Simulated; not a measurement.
Input file:

```yaml
crystal:
  lattice:
    - [5.78027024, 0.11026, 0.11026]
    - [0.11026, 5.78027024, 0.11026]
    - [0.11026, 0.11026, 5.78027024]
  atoms:
    - { symbol: Sr, position: [0.5061094652, 0.5061094652, -0.0081864782] }
    - { symbol: Sr, position: [0.5061094652, -0.0081864782, 0.5061094652] }
    - { symbol: Sr, position: [-0.0081864782, 0.5061094652, 0.5061094652] }
    - { symbol: Hg, position: [-0.0040324521, -0.0040324521, -0.0040324521] }
basis:
  ecutwfc: 420
kpoints:
  mp_grid: { grid: [6, 6, 6] }
hamiltonian:
  xc: pbe
scf:
  occupations: { method: gaussian, width: 0.1 }
output:
  forces: true
  stress: true
  eigenvalues: true
```

Launched with
```bash
dft run input.yaml --threads 1 --pin off --max-ram 1331MiB --backend cpu --events-out ev --progress --plain --runs-dir out
```

All numbers below come from DFT PBE, scalar-relativistic, plane waves, PAW.

Part of what the program printed, abridged:

```
Pseudopotentials: kind: paw
Pseudopotential: Sr, paw, valence charge 10, recommended cutoff 420 eV (normal)
Pseudopotential: Hg, paw, valence charge 20, recommended cutoff 420 eV (normal)
Functional definition: PBE
Crystal: 4 atoms, lattice volume = 192.920 Å³
Basis set: ecut = 420 eV, 3785 PW (Γ), exchange–correlation on 80×80×80 points (8 copies of the dense FFT grid, shifted against one another)
Bands: 30, of which v1, the nominal top of the filled ones, is band 25 counted from 1 (24 counted from 0)
Symmetry: 6 space group operations
Space group: R3m (ITA 160), of the structure as read, at distance tolerance 5.8e-5 Å
k-points: 32 of 216 (time reversal used)
Initial density: superposition of atomic densities (neutral atoms: chi_scale 0, normalization atom), corrected by the library's trained network
Initial wavefunctions: pseudopotential atomic-orbital guess
Functional: x = pbe(κ = 0.804, μ = 0.21951497), c = pbe(β = 0.06672455)
SCF iter   1: F=—  HF=-24446.393721 eV  |F-HF|=—  |Δ(HF+E_count)|=         —  Δρ=1.43e-3  dr2=6.46e-3  ethr=1.77e-3  ⟨swp⟩=9.7  Hψ=4954  notcnv=0
SCF iter   2: F=—  HF=-24446.397578 eV  |F-HF|=—  |Δ(HF+E_count)|=   3.86e-3  Δρ=9.27e-4  dr2=3.58e-3  ethr=1.29e-5  ⟨swp⟩=3.4  Hψ=2183  notcnv=0
SCF iter   3: F=—  HF=-24446.397381 eV  |F-HF|=—  |Δ(HF+E_count)|=   1.97e-4  Δρ=2.44e-4  dr2=2.00e-4  ethr=7.16e-6  ⟨swp⟩=2.1  Hψ=1124  notcnv=0
SCF iter   4: F=—  HF=-24446.397379 eV  |F-HF|=—  |Δ(HF+E_count)|=   2.20e-6  Δρ=9.78e-5  dr2=3.94e-5  ethr=3.99e-7  ⟨swp⟩=2.4  Hψ=1462  notcnv=0
SCF iter   5: F=—  HF=-24446.397396 eV  |F-HF|=—  |Δ(HF+E_count)|=   1.68e-5  Δρ=3.32e-5  dr2=4.12e-6  ethr=7.88e-8  ⟨swp⟩=2.3  Hψ=1432  notcnv=0
SCF iter   6: F=—  HF=-24446.397395 eV  |F-HF|=—  |Δ(HF+E_count)|=   3.14e-7  Δρ=1.06e-5  dr2=3.07e-7  ethr=8.23e-9  ⟨swp⟩=2.0  Hψ=1366  notcnv=0
SCF iter   7: F=-24446.397395 eV  HF=-24446.397395 eV  |F-HF|=4.47e-10  |Δ(HF+E_count)|=   5.67e-8  Δρ=3.38e-6  dr2=3.20e-8  ethr=2.00e-10  ⟨swp⟩=8.1  Hψ=4667  notcnv=0
SCF 1 converged in 7 iterations: F = -24446.397395 eV  dr2 = 3.20e-8
SCF converged after 7 iterations
Free energy (F): -24446.397395 eV
Harris-Foulkes:  -24446.397395 eV  (|F-HF|=4.47e-10)
Internal energy: -24446.365160 eV  (E = F + TS)
E sigma→0 (E₀):  -24446.381278 eV
Entropy (-TS):   -0.032235 eV (-8.059 meV/atom)
Fermi energy:    6.025818 eV
--- Per-component energies (eV) ---
  E_band       = -944.092930
  E_kinetic    = 1326.643722
  E_local      = -6179.699486  (includes V_loc(G=0)·N_el)
  E_nonlocal   = 679.885984
  E_hartree    = 2266.269936
  E_xc         = -733.828634
  E_vxc        = -739.538091  (∫ρ·V_xc dr)
  E_paw        = -18028.425805  (= ΣΔE_a)
  E_vpaw       = -563.924178  (= ΣTr[D̂ρ^β])
  E_aug_tail   = 0.000931  (compensation charges beyond the density's cutoff)
  E_ewald      = -3777.211808
  E_smearing   = -0.032235  (= −TS)
--- Forces (eV/Å), atoms counted from 1 ---
  atom   1  Sr    -0.11288380    -0.11288380     0.26381256
  atom   2  Sr    -0.11288380     0.26381256    -0.11288380
  atom   3  Sr     0.26381256    -0.11288380    -0.11288380
  atom   4  Hg    -0.03796472    -0.03796472    -0.03796472
--- Stress (GPa, compression-positive) ---
       -1.390861      -0.339853      -0.339853
       -0.339853      -1.390861      -0.339853
       -0.339853      -0.339853      -1.390861
  P = ⅓ Tr σ = -1.3909 GPa (-13.909 kbar)
--- Band table (eV; the first three rows and the last of 32) ---
  k-point 0: bands = ["-108.8014", "-57.2354", "-57.2354", "-57.2157", "-30.6382", "-30.6116", "-30.6116", "-12.7561", "-12.6949", "-12.6949", "-12.5998", "-12.5998", "-12.5715", "-12.5147", "-12.4983", "-12.4983", "-0.6345", "-0.6345", "-0.6015", "-0.6015", "-0.5993", "1.0070", "4.2370", "6.3093", "6.3093", "6.7167", "6.8474", "6.8474", "6.9498", "6.9567"]
  k-point 1: bands = ["-108.8014", "-57.2354", "-57.2354", "-57.2157", "-30.6367", "-30.6131", "-30.6116", "-12.7457", "-12.6877", "-12.6866", "-12.6013", "-12.6008", "-12.5744", "-12.5232", "-12.5093", "-12.5033", "-0.6320", "-0.6314", "-0.5999", "-0.5980", "-0.5971", "1.1190", "4.1923", "5.7495", "6.4541", "6.5693", "6.6497", "6.8952", "7.1347", "7.1629"]
  k-point 2: bands = ["-108.8014", "-57.2354", "-57.2354", "-57.2157", "-30.6330", "-30.6168", "-30.6116", "-12.7223", "-12.6666", "-12.6652", "-12.6069", "-12.6038", "-12.5825", "-12.5558", "-12.5238", "-12.5132", "-0.6269", "-0.6265", "-0.5968", "-0.5952", "-0.5876", "1.3984", "3.8249", "5.6053", "6.3670", "6.4214", "6.9125", "7.0142", "7.2358", "7.3713"]
  k-point 31: bands = ["-108.8014", "-57.2354", "-57.2354", "-57.2157", "-30.6255", "-30.6178", "-30.6178", "-12.7872", "-12.6994", "-12.6994", "-12.6927", "-12.5260", "-12.5260", "-12.5224", "-12.4989", "-12.4989", "-0.6384", "-0.6384", "-0.6138", "-0.5725", "-0.5725", "1.8792", "5.2522", "5.5270", "5.5270", "5.7359", "5.9209", "5.9209", "6.3460", "8.1904"]
```

Self-consistency was reached.

Spin–orbit coupling is left out, which can shift energies with elements as heavy as these.

Timing: the PBE single point behind this (4 atoms in its input) needed 27 s on one thread (processor not recorded). The program was a development build.
